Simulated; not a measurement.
Polymorphs of KNbO$_{3}$, each relaxed with PBEsol in a plane-wave PAW code:

A: P4mm
a = b = 3.9695 Å, c = 4.0665 Å, α = β = γ = 90.00°

| atom | site | symmetry | x | y | z |
|---|---|---|---|---|---|
| Nb | 1b | 4mm | 0.5000 | 0.5000 | 0.4485 |
| K | 1a | 4mm | 0.0000 | 0.0000 | 0.9336 |
| O | 1b | 4mm | 0.5000 | 0.5000 | 0.9058 |
| O | 2c | 2mm. | 0.0000 | 0.5000 | 0.4090 |

B: cubic perovskite (Pm-3m)
a = b = c = 3.9865 Å, α = β = γ = 90.00°

```tsv
atom	site	symmetry	x	y	z
K	1a	m-3m	0.0000	0.0000	0.0000
Nb	1b	m-3m	0.5000	0.5000	0.5000
O	3c	4/mm.m	0.0000	0.5000	0.5000
```

Question: Order them by energy per atom at 0 K (lowest first) at the level PBEsol.

Answer: A (+0 meV/atom), B (+5 meV/atom)

Question: Give each one's gap.

Answer: A 1.57 eV; B 1.53 eV.

Not the usual ambient phase: A; B. All cells were relaxed under the symmetry of their starts (and spin orders); stability against distortions was not tested throughout. Rows with no word on spin ran without spin polarisation. Spin–orbit coupling is left out wherever it is not named.

Energies hold the estimated change up to a 700 eV cutoff; steps of a few meV lie near the error of the meshes.

Potentials: the later of the program's two PAW sets.
